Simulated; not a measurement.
The relaxed structure here is a generated cell of Mo: the first start was made by placing the elements on the sites of a structure type, and the end was not matched to a known phase here, so it may be hypothetical. Known forms of Mo include space group No. 229.

A relaxed structure of Mo. Space group I4/mmm (No. 139). Level of theory: PBEsol (plane waves to 420 eV, PAW, scalar-relativistic).

```xyz
1
Lattice="-1.3054 1.3054 2.2954 1.3054 -1.3054 2.2954 1.3054 1.3054 -2.2954" Properties=species:S:1:pos:R:3 pbc="T T T"
Mo     0.0000     0.0000     0.0000
```

```yaml
volume_per_atom: 15.64 Å³
band_gap: zero (metallic)
Density of states at the Fermi level: about 0.87 states/eV/atom (0.05 eV Fermi–Dirac broadening, 25×25×25 k-mesh)
shortest_distances: Mo–Mo 2.61 Å
k-mesh: 25×25×25
```

Band energies at high-symmetry points (eV from the Fermi level; labels of this space group; no spin-orbit coupling), from −5 eV up to 2.5 eV:

| point | energies |
|---|---|
| Γ | -2.90 -0.78 0.09 0.09 |
| X | -4.65 2.46 |
| P | -4.94 -2.33 -2.33 0.64 |
| N | -2.53 0.05 1.35 |
| M | -4.70 1.14 |
| S | -3.79 -2.65 -1.84 1.34 |
| S0 | -3.79 -2.65 -1.84 1.34 |
| R | -4.35 -3.95 0.79 1.97 |

No spin polarisation in the result.

The run could not lose the symmetry of its start, so the end can be a saddle point.

It was reached from a disturbed copy of a Cmmm (No. 65) cell, against which it lies -0.55 eV/atom.
